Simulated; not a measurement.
## Fields on a plane of FeS2 (marcasite type, space group Pnnm)

```xyz
6
Lattice="4.4388 0.0000 0.0000 0.0000 5.4095 0.0000 0.0000 0.0000 3.3896" Properties=species:S:1:pos:R:3 pbc="T T T"
Fe     0.0000     0.0000     0.0000
Fe     2.2194     2.7048     1.6948
S      0.9157     2.0295     0.0000
S      3.1351     0.6752     1.6948
S      1.3038     4.7343     1.6948
S      3.5232     3.3800     0.0000
```

The slice is a (-1 1 0) plane (indices of the conventional cell) through the point (0.500, 0.500, 0.500) (fractional), spanned by u = [001] and v = [110] in vectors of this cell: u (3.39 Å) and v (7.00 Å, at 90° to u). It covers one period; positions are fractions (u, v).

Atoms on it: Fe at (0.50, 0.50); Fe at (0.00, 0.00). Other atoms lie within 1 Å of the plane.

Calculation: PBE (plane waves to 420 eV, PAW, scalar-relativistic). k mesh 8×6×10. Inside the PAW spheres the values are not all-electron values, and peaks at nuclei hang on which shells count as valence. FeS2 is run without spin polarisation. FeS2 was relaxed with its symmetry unable to fall. Relaxed FeS2 has the space group of a phase filed in the COD or a table of measured cells, and wasn't matched to it further.

```
|998866332222222222336688|
|666644333333333333334466|
|333333333344444433333333|
|222222334444444444332222|
|111122333344444433332211|
|000011223344444433221100|
|000011223333333333221100|
|000011112233333322111100|
|001111222233333322221111|
|111111224466666644221111|
|111122336688998866332211|
|112222447799999977442222|
|111122336688998866332211|
|111111224466666644221111|
|001111222233333322221111|
|000011112233333322111100|
|000011223333333333221100|
|000011223344444433221100|
|111122333344444433332211|
|222222334444444444332222|
|333333333344444433333333|
|666644333333333333334466|
|998866332222222222336688|
|999977442222112222447799|
```
Scale: ten equal steps from -1.17 (start of '0') to 1.55 (end of '9'), in the order '0123456789'. Values: log₁₀ of the valence density in e/Å³. The map has 12 points along u (two characters each, u = 0 at the left) and 24 along v (v = 0 in the bottom row). The scale is logarithmic, as a density can span decades between atoms and voids.

```
|xxxxxxxx--++++++--xxxxxx|
|xxxxxx  ..      ..  xxxx|
|xx    ..  xxxxxx  ..    |
|++++++..xxxxxxxxxx..++++|
|%%%%**..xxxxxxxxxx..**%%|
|@@@@%%--  xxxxxx  --%%@@|
|@@@@%%**::      ::**%%@@|
|@@@@@@##==::  ::==##@@@@|
|@@%%%%++..  xx  ..++%%%%|
|%%%%**..xxxxxxxxxx..**%%|
|####==xxxxxxxxxxxxxx==##|
|##**--xxxxxxxxxxxxxx--**|
|####==xxxxxxxxxxxxxx==##|
|%%%%**..xxxxxxxxxx..**%%|
|@@%%%%++..  xx  ..++%%%%|
|@@@@@@##==::  ::==##@@@@|
|@@@@%%**::      ::**%%@@|
|@@@@%%--  xxxxxx  --%%@@|
|%%%%**..xxxxxxxxxx..**%%|
|++++++..xxxxxxxxxx..++++|
|xx    ..  xxxxxx  ..    |
|xxxxxx  ..      ..  xxxx|
|xxxxxxxx--++++++--xxxxxx|
|xxxxxxxx--**##**--xxxxxx|
```
Scale: ten equal steps from 2.00 (start of ' ') to 10.38 (end of '@'), in the order ' .:-=+*#%@'. Values: electrostatic potential energy of an electron, from the cell's mean, in eV. The map has 12 points along u (two characters each, u = 0 at the left) and 24 along v (v = 0 in the bottom row). Points within 0.9 Å of a nucleus are blanked (x), as the pseudised field means little there. Values under 2 eV are set to 2. The zero, the cell's mean, hangs on the PAW cores.
